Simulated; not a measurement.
ZrN (rock salt)

```xyz
2
Lattice="0.0000 2.2932 2.2932 2.2932 0.0000 2.2932 2.2932 2.2932 0.0000" Properties=species:S:1:pos:R:3 pbc="T T T"
N      0.0000     0.0000     0.0000
Zr     2.2932     2.2932     2.2932
```

Two-dimensional scan of atom 1 (N, nearest neighbour Zr at 2.293 Å; its periodic images, 3.2 Å or more away, move with it): u runs along (0.707, 0.707, 0.000), v along (0.000, 0.000, 1.000) (Cartesian). Cell and other atoms are fixed.

Computed with r2SCAN (plane waves to 500 eV, PAW, scalar-relativistic). k mesh 14×14×14 (Γ-centred), Fermi-Dirac smearing 0.05 eV. E stands for the smeared free energy. Points where atoms come too close for the PAW data are left out (x in tables, blank in figures). With partly filled bands, energies and forces of such displacements shift with the k mesh and the smearing. The PAW data are the program's earlier set. ZrN is run without spin polarisation. ZrN was relaxed with its symmetry unable to fall. The last digit holds for this mesh only.

Changes of ΔE (meV/cell) from the point u = 0.000 Å, v = 0.000 Å when one coordinate moves alone (two changes are said to add if the coupling is within 5 % of the smaller one, nearly so within 20 %):

```json
[
 {"point": "u = 0.000 Å, v = -0.380 Å", "change": "824.2"},
 {"point": "u = 0.000 Å, v = -0.190 Å", "change": "191.8"},
 {"point": "u = -0.570 Å, v = 0.000 Å", "change": "1604.5"},
 {"point": "u = -0.380 Å, v = 0.000 Å", "change": "743.0"},
 {"point": "u = -0.190 Å, v = 0.000 Å", "change": "186.5"},
 {"point": "u = 0.190 Å, v = 0.000 Å", "change": "186.5"},
 {"point": "u = 0.380 Å, v = 0.000 Å", "change": "743.0"},
 {"point": "u = 0.570 Å, v = 0.000 Å", "change": "1604.5"},
 {"point": "u = 0.000 Å, v = 0.190 Å", "change": "191.8"},
 {"point": "u = 0.000 Å, v = 0.380 Å", "change": "824.2"}
]
```

Q: What is the change at u = 0.380 Å, v = 0.190 Å, where both move, and how far is it from the sum?

A: The sum of the single changes is 743.0 + (191.8) = 934.8; the calculation gives 902.2, so the coupling contributes -32.6 (under 20 % of the smaller single change, nearly additive).

Q: Do the two effects add at u = -0.570 Å, v = 0.380 Å? Give the computed change.

A: The sum of the single changes is 1604.5 + (824.2) = 2428.7; the calculation gives 1942.3, so the coupling contributes -486.4 (over 20 % of the smaller single change, not additive).

Q: Do the two effects add at u = 0.190 Å, v = -0.190 Å? Give the computed change.

A: The sum of the single changes is 186.5 + (191.8) = 378.3; the calculation gives 367.4, so the coupling contributes -10.9 (under 20 % of the smaller single change, nearly additive).

(For displaced atoms, the force is minus the slope of the energy, and its curvature is a force constant, which sets phonon frequencies.)
